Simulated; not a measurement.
Be5Pt in space group F-43m (No. 216; Be on 4c, Be on 16e, Pt on 4a) at seven volumes, LDA (plane waves, PAW), atoms relaxed at each in a fixed cubic cell. One row is withheld.

| V (Å³/atom) | P (GPa) |
|---|---|
| 7.720 | 20.94 |
| 7.975 | 12.91 |
| 8.229 | 5.98 |
| 8.484 | 0.00 |
| 8.738 | -5.16 |
| 8.993 | ? |
| 9.247 | -13.46 |

**Question.** Fit the shown pressures and predict the withheld one.

**Answer.** Third-order Birch–Murnaghan: P = (3/2)B₀(x^(7/2) − x^(5/2))[1 + (3/4)(B′ − 4)(x − 1)] with x = (V₀/V)^(2/3). Least squares on the six rows gives V₀ = 8.484 Å³/atom, B₀ = 184.8 GPa, B′ = 3.88. At V = 8.993, x = 0.9619 and P = -9.62 GPa. The run itself gave -9.61 GPa.

The first step of the workflow began from a Materials Project structure, measured or hypothetical; the Crystallography Open Database copy checked does not list it. With Be and Pt taken as one species the cell has the higher symmetry Fd-3m: this is the ordered AuBe5 structure type, derived from the cubic Laves phase MgCu2. Whether it is the stable phase at ambient conditions was not checked. Symmetry was held in the LDA relaxation; whether a distortion lowers the energy is not shown. The run is not spin-polarised. Scalar-relativistic: spin–orbit coupling is off unless named, which matters more the heavier the elements.

Potentials: the later of the program's two PAW sets.
